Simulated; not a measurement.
MgTiNO:
```xyz
4
Lattice="2.9654 0.0000 0.0000 0.0000 2.9654 0.0000 0.0000 0.0000 4.3298" Properties=species:S:1:pos:R:3 pbc="T T T"
Ti     0.0000     0.0000     0.0000
N      1.4827     1.4827     0.0000
Mg     1.4827     1.4827     2.1649
O      0.0000     0.0000     2.1649
```
The run is spin-polarised and ends with a weak ferromagnetic moment of about 0.12 μB per cell, mostly on Ti.

Relaxed with r²SCAN. Special points in fractions of this cell's reciprocal vectors: Γ (0.000, 0.000, 0.000); X (0.000, 0.500, 0.000); M (0.500, 0.500, 0.000); Z (0.000, 0.000, 0.500); R (0.000, 0.500, 0.500); A (0.500, 0.500, 0.500).

Q: List the band energies nearest the Fermi level at these points for the unnamed program at the r²SCAN level (PAW).

A: In eV from the Fermi level; about four levels below and three above (degenerate sets whole), none deeper than 8.9 eV; points with the same levels are listed once.

| k | below | above |
|---|---|---|
| Γ ↑ | -3.60 -2.51 -2.51 -2.24 | 0.41 0.41 0.94 |
| X ↑ | -6.35 -6.12 -5.54 -5.51 | 0.75 1.43 1.78 |
| M ↑ | -4.25 -4.25 -4.09 -1.55 -1.55 | 1.57 2.38 3.30 |
| Z ↑ | -5.81 -5.81 -2.70 -2.70 -2.14 | 1.09 1.10 1.10 |
| R ↑ | -6.69 -5.72 -5.54 -4.31 | 1.30 1.92 1.93 |
| A ↑ | -4.98 -4.98 -4.63 -0.06 -0.06 | 2.38 3.12 3.32 |
| Γ ↓ | -3.61 -2.52 -2.52 -2.16 | 0.63 0.63 0.97 |
| X ↓ | -6.34 -6.08 -5.52 -5.50 | 0.97 1.49 1.94 |
| M ↓ | -4.24 -4.24 -4.11 -1.38 -1.38 | 1.61 2.48 3.37 |
| Z ↓ | -5.78 -5.78 -2.70 -2.70 -2.06 | 1.16 1.31 1.31 |
| R ↓ | -6.68 -5.69 -5.52 -4.30 | 1.52 2.01 2.11 |
| A ↓ | -7.16 -4.97 -4.97 -4.64 | 0.13 0.13 2.48 |

Space group P4/mmm. The start of the workflow was typed in or built on a structure type; neither database checked (COD, Materials Project) lists it. Its standing as an ambient phase is unchecked. The cell was relaxed with r²SCAN under the symmetry of its start; its stability against distortions is not shown here. Spin order of the final state: weakly ferromagnetic (about 0.12 μB per cell, 14×14×10 k-mesh), the only order tried, not a proven ground state. On a coarser 11×11×8 mesh, in a slightly different cell, the moment vanished, so the splitting between ↑ and ↓ levels is uncertain. The cell computed holds one magnetic atom, so no antiferromagnetic order was within reach. Other orbital occupations within this spin state were not tried. No Hubbard U is applied. The compound may be a true metal, but semilocal functionals without U, or a wrong spin order, can also close a gap.

Potentials: the later of the program's two PAW sets.
